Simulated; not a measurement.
Input:

PbS:
```cif
data_PbS
_chemical_formula_sum 'Pb1 S1'
_space_group_name_H-M_alt 'P 1'
_space_group_IT_number 1
_cell_length_a 4.22445
_cell_length_b 4.22445
_cell_length_c 4.22445
_cell_angle_alpha 60.000
_cell_angle_beta 60.000
_cell_angle_gamma 60.000
loop_
_space_group_symop_operation_xyz
  'x, y, z'
loop_
_atom_site_label
_atom_site_type_symbol
_atom_site_fract_x
_atom_site_fract_y
_atom_site_fract_z
_atom_site_occupancy
Pb1 Pb 0.00000 0.00000 0.00000 1
S1 S 0.50000 0.50000 0.50000 1
```

This is the r²SCAN-relaxed structure.

Q: All from r²SCAN (plane waves, PAW), unless another level is named. Predict the Bader charges.

A: Pb +1.06, S -1.06 e.

Space group Fm-3m (rock salt). The cell was relaxed with r²SCAN under the symmetry of its start. Spin–orbit coupling is left out wherever it is not named.

Potentials: the later of the program's two PAW sets.
